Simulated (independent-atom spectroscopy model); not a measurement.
## Data sheet for SrMg₂Bi₂ from an independent-atom model

Density 5.707 g/cm³ (from a DFT-relaxed cell); formula mass 554 g/mol; mass fractions Sr 15.8 %, Mg 8.8 %, Bi 75.4 %.

**Photon attenuation.** Computed as the mass-weighted sum of elemental attenuation coefficients from the Elam tables.

```
hν (keV)  μ/ρ (cm²/g)  half-value layer (mm)  photo (%)  coherent (%)  incoherent (%)
       5        649.6                0.00187       98.9           1.1             0.0
   8.048        198.1                0.00613       97.4           2.5             0.0
      10        114.3                 0.0106       96.3           3.7             0.0
    59.1        4.655                  0.261       88.8           8.9             2.3
      80        2.153                  0.564       83.2          11.8             5.0
     150        1.636                  0.742       88.6           5.3             6.1
     242       0.5357                   2.27       76.4           6.8            16.8
     356       0.2491                   4.88       60.9           7.2            32.0
   661.7       0.1029                   11.8       33.7           5.3            60.9
```

**Photoelectron survey.** Peak areas are calculated for a homogeneous solid (computed cross sections, dipole angular factors, TPP-2M paths, tabulated binding energies of the elements, no chemical shifts). The TPP-2M gap parameter is set to 0, which shortens the paths if the solid is an insulator. Listed are full shells bound by more than 14 eV, with kinetic energy above 150 eV and area above 1 % of the strongest (a doublet is listed only if both partners pass the cuts on binding and kinetic energy, and then whole if its stronger partner passes 1 %); Auger lines and the 2s levels of N, O and F are left out, and shallow levels are bands in real solids.

Conditions: photon energy 1486.7 eV, 45° between source and analyser.

```
binding energy (eV)  assignment  relative intensity
               20.1    Sr 4p3/2                 1.8
               21.6    Sr 4p1/2                0.95
               23.8    Bi 5d5/2                13.2
               26.9    Bi 5d3/2                 9.4
               49.3       Mg 2p                 2.6
               88.6       Mg 2s                 3.8
               92.6    Bi 5p3/2                10.0
              119.0    Bi 5p1/2                 3.7
              134.2    Sr 3d5/2                10.7
              136.0    Sr 3d3/2                 7.3
              157.0    Bi 4f7/2               100.0
              159.3       Bi 5s                 3.6
              162.3    Bi 4f5/2                78.4
              270.0    Sr 3p3/2                13.6
              280.3    Sr 3p1/2                 7.0
              358.7       Sr 3s                 5.2
              440.1    Bi 4d5/2                80.0
              464.0    Bi 4d3/2                54.6
              678.8    Bi 4p3/2                31.7
              805.2    Bi 4p1/2                 9.0
              939.0       Bi 4s                 6.7
             1303.0       Mg 1s                18.0
```

**Core-loss edges.** Calculated core-loss signals from Born partial cross sections, each subshell integrated from its own tabulated edge; fine structure, white lines and giant resonances are missing. Listed are K, p, d and f edges from 35 to 3200 eV; where a pair is split by more than 0.35 of the window only the lower edge is given, and overlap of windows is ignored.

Conditions: 200 keV beam, collection semi-angle 20 mrad, window 200 eV.

| edge (eV) | assignment | relative intensity | cross section (b) |
| --- | --- | --- | --- |
| 49 | Mg L2,3 | 100.0 | 233000 |
| 93 | Bi O2,3 | 19.7 | 45900 |
| 134 | Sr M4,5 | 22.6 | 105000 |
| 157 | Bi N6,7 | 20.7 | 48200 |
| 270 | Sr M2,3 | 2.3 | 10800 |
| 440 | Bi N4,5 | 2.0 | 4690 |
| 679 | Bi N3 | 0.44 | 1030 |
| 1303 | Mg K | 0.18 | 412 |
| 1940 | Sr L2,3 | 0.10 | 484 |
| 2580 | Bi M5 | 0.12 | 282 |
| 3177 | Bi M3 | 0.022 | 50.6 |

**X-ray fluorescence.** Calculated with the Sherman equation for a thick sample under monochromatic light: primary fluorescence only, ideal detector. Only a fixed set of main lines is modelled (Kα, Kβ; from Sc Lℓ, Lη, Lα, Lβ1-4,6,15, Lγ1-3; from Gd Mα and Mβ, which are rough), and Siegbahn partners within 80 eV are merged at their weighted mean. Lines under 1 keV or 0.3 % are left out.

Conditions: 59.54 keV photons, incidence 90°, take-off 30° from the surface.

| energy (keV) | assignment | relative intensity | depth (μm) |
| --- | --- | --- | --- |
| 2.422 | Bi Mα1,2 | 1.4 | 0.74 |
| 2.525 | Bi Mβ | 0.88 | 0.82 |
| 9.419 | Bi Lℓ | 4.2 | 6.5 |
| 10.731 | Bi Lα2 | 11.1 | 9.0 |
| 10.839 | Bi Lα1 | 100.0 | 9.2 |
| 11.712 | Bi Lη | 2.0 | 11 |
| 12.480 | Bi Lβ6 | 2.1 | 13 |
| 12.691 | Bi Lβ4 | 17.4 | 14 |
| 12.976 | Bi Lβ2,15 | 33.6 | 14 |
| 13.024 | Bi Lβ1 | 96.8 | 14 |
| 13.211 | Bi Lβ3 | 20.6 | 15 |
| 14.142 | Sr Kα1,2 | 51.2 | 8.0 |
| 15.248 | Bi Lγ1 | 13.5 | 9.8 |
| 15.582 | Bi Lγ2 | 3.4 | 10 |
| 15.709 | Bi Lγ3 | 4.1 | 11 |
| 15.832 | Sr Kβ1,3 | 8.0 | 7.9 |
| 16.085 | Sr Kβ2 | 1.1 | 8.2 |

The depth is the 1/e sampling depth of each line in this geometry.
